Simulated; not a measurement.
Consider the following.

GaN:
```
GaN
1.0
    0.00000     2.24918     2.24918
    2.24918     0.00000     2.24918
    2.24918     2.24918     0.00000
Ga N
1 1
Cartesian
  0.00000   0.00000   0.00000
  1.12459   1.12459   1.12459
```

This is the HSE06-relaxed structure.

**Question.** All from the unnamed program at the HSE06 level (PAW), unless another level is named. Estimate the Bader charges.

**Answer.** Ga +1.66, N -1.66 e.

Space group F-43m (zinc blende). The cell was relaxed with HSE06 under the symmetry of its start.

Potentials: the earlier of the program's two PAW sets. The files were generated under PBE; for other functionals the program regenerates the frozen cores, and for LDA and PBEsol the local potential too.
